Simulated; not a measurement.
Relaxed polymorphs of Pt. Method: PBEsol (plane waves to 420 eV, PAW, scalar-relativistic). One row is withheld; estimate it from its structure type, its coordination and the trend of the others.

```
structure                                                                coordination  E − E(first row) (eV/atom)  V (Å³/atom)
----------------------------------------------------------  -------------------------  --------------------------  -----------
Fm-3m, cF4, fcc (Cu type)                                       Pt 12 (cuboctahedral)                        0.00        15.04
Im-3m, cI2, bcc (W type)                                               Pt 8 (cubic)+6                        0.11        15.21
I4/mmm, tI2, AFLOW prototype A_tI2_139_a (A_a)                                      –                        0.01        15.20
P6₃/mmc, hP4, AFLOW prototype A_hP4_194_ac (A3', as in La)                          –                        0.03        15.08
I-43d, cI16, AFLOW prototype A_cI16_220_c (as in Li)                                –                        0.11        15.21
P6₃/mmc, hP4                                                                        –                        0.10        15.62
R-3m, hR3, AFLOW prototype A_hR3_166_ac (C19, as in Sm)                             –                           ?            ?
P6₃/mmc, hP2, hcp (Mg type)                                 Pt 12 (anticuboctahedral)                        0.07        15.14
```

Problem. What belongs in the gaps?

Solution. 
- R-3m, hR3, AFLOW prototype A_hR3_166_ac (C19, as in Sm), E − E(first row) (eV/atom): 0.04
- R-3m, hR3, AFLOW prototype A_hR3_166_ac (C19, as in Sm), V (Å³/atom): 15.10

The withheld cell: R-3m, hexagonal axes (No. 166), hR3, AFLOW prototype A_hR3_166_ac (C19, as in Sm); a = b = 2.7437 Å, c = 20.8401 Å, α = β = 90.00°, γ = 120.00°; Pt 3a (0.000, 0.000, 0.000); Pt 6c (0.000, 0.000, 0.223). Coordination numbers (neighbours up to the widest gap in distance over summed covalent radii, below 1.35; n+m marks a second, longer set).

Probably no minimum, since a slightly shaken restart fell lower: I-43d, cI16, AFLOW prototype A_cI16_220_c (as in Li) (by 0.09 eV/atom, to I4/mmm); R-3m, hR3, AFLOW prototype A_hR3_166_ac (C19, as in Sm) (by 0.03 eV/atom, to I4/mmm). Each run could gain symmetry but not lose that of its start, so entries can be saddle points. From databases, or of a type measured for this composition: Fm-3m, cF4, fcc (Cu type); P6₃/mmc, hP2, hcp (Mg type); the others are generated cells (placed on structure types, drawn at random, substituted or restacked) that were not matched to a known phase here. Energies are at zero temperature and pressure, without zero-point motion. No spin polarisation in the result.
